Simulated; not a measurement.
The relaxed structure here is a generated cell of ZrSi2: the first start was made by a random draw of sites in a space group, and the end was not matched to a known phase here, so it may be hypothetical.

A relaxed structure of ZrSi₂. Space group I-42d (No. 122). Calculation: r2SCAN (plane waves to 500 eV, PAW, scalar-relativistic).

Space group I-42d (No. 122); a = b = 9.035 Å, c = 2.803 Å, α = β = γ = 90.00°

| atom | site | symmetry | x | y | z |
|---|---|---|---|---|---|
| Si | 8d | .2. | 0.1332 | 0.2500 | 0.1250 |
| Zr | 4b | -4.. | 0.0000 | 0.0000 | 0.5000 |
(The calculation used a cell of 6 atoms; values per cell refer to that cell.)

- Volume per atom = 19.07 Å³
- Band gap = no gap (metallic)
- Density of states at the Fermi level = about 0.33 states/eV/atom (0.05 eV Fermi–Dirac broadening, 17×17×17 k-mesh)
- Shortest distances = Si–Si 2.53 Å; Si–Zr 2.77 Å; Zr–Zr 2.80 Å
- k-mesh = 17×17×17

Band energies at high-symmetry points (eV from the Fermi level; labels of this space group; no spin-orbit coupling), from −5 eV up to 1.3 eV:

| point | energies |
|---|---|
| Γ | -4.29 -3.85 -3.44 -2.93 -2.93 -1.70 -1.02 -0.60 1.06 |
| X | -4.90 -4.90 -2.19 -2.19 -1.63 -1.63 -0.51 -0.51 0.86 0.86 |
| M | -4.16 -4.16 -2.46 -2.46 -1.59 -1.59 0.03 0.03 0.40 0.40 |
| Z | -4.47 -4.38 -3.54 -3.54 -2.19 -2.19 -0.83 -0.39 0.85 1.09 1.09 |
| Z0 | -4.47 -4.38 -3.54 -3.54 -2.19 -2.19 -0.83 -0.39 0.85 1.09 1.09 |
| P | -3.69 -3.69 -3.65 -3.65 -1.87 -1.87 -1.28 -1.28 0.60 0.60 |
| N | -4.27 -4.04 -3.47 -3.17 -2.26 -1.99 -1.06 -0.05 0.51 0.97 0.99 1.19 |

No spin polarisation in the result.

The run could not lose the symmetry of its start: the end is stationary, and may be a saddle point rather than a minimum.
